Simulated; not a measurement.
ZnGeP$_{2}$ (chalcopyrite)

```
ZnGeP2
1.0
   -2.74995     2.74995     5.42220
    2.74995    -2.74995     5.42220
    2.74995     2.74995    -5.42220
Zn Ge P
2 2 4
Direct
  0.75000   0.25000   0.50000
  0.00000   0.00000   0.00000
  0.25000   0.75000   0.50000
  0.50000   0.50000   0.00000
  0.12838   0.12500   0.50338
  0.62162   0.62500   0.49662
  0.37500   0.87162   0.99662
  0.87500   0.37838   0.00338
```

The slice is a (001) plane (indices of the conventional cell) through the point (0.750, 0.250, 0.500) (fractional), spanned by u = [101] and v = [011] in vectors of this cell: u (5.50 Å) and v (5.50 Å, at 90° to u). It covers one period; positions are fractions (u, v).

Calculation: PBE (plane waves to 420 eV, PAW, scalar-relativistic). k mesh 9×9×9. Inside the PAW spheres the values are not all-electron values, and peaks at nuclei hang on which shells count as valence. Relaxed ZnGeP2 has the space group of a phase filed in the COD or a table of measured cells, and wasn't matched to it further. ZnGeP2 was relaxed with its symmetry unable to fall.

### Question
Around which element is the density of the lowest conduction band (whole band as if filled, smooth part) largest on this plane?

### Answer
Ge. Mean over a disc round each atom, of radius 0.45 times the shortest bond: Ge 0.040, Zn 0.004 e/Å³.

### Question
Predict the map of the density of the highest valence band (whole band, smooth part) on the slice.

### Answer
```
|  ..==++++++--::..          ..::====::..|
|..::++**####**==::..        ::--++**++==|
|====**##@@@@%%++--::..    ..--++####**++|
|====++##@@@@%%**==::......::==##@@@@##++|
|--::--++##%%%%**++--::..::--++%%@@@@##++|
|::..::--==++****++==------==**%%%%%%**--|
|..    ..::--==++++========++******++==::|
|        ..::--====--::--==++++++==--::..|
|        ....--==--..  ..--====--::::..  |
|      ....::--==::      ::==--::....    |
|    ..::::--====--..  ..--==--....      |
|  ..::--==++++++==--::--====--::..      |
|..::==++******++========++++==--::..    |
|::--**%%%%%%**==------==++****++==--::..|
|--++##@@@@%%++--::..::--++**%%%%##++--::|
|==++##@@@@##==::......::==**%%@@@@##++==|
|==++**####++--..    ..::--++%%@@@@##**==|
|..==++**++--::        ..::==**####**++::|
|  ..::====::..          ..::--++++++==..|
|    ..====--::..          ..::--====..  |
```
Scale: ten equal steps from 0.000 (start of ' ') to 0.015 (end of '@'), in the order ' .:-=+*#%@'. Values: density of the highest valence band (whole band, smooth part) in e/Å³. The map has 20 points along u (two characters each, u = 0 at the left) and 20 along v (v = 0 in the bottom row).
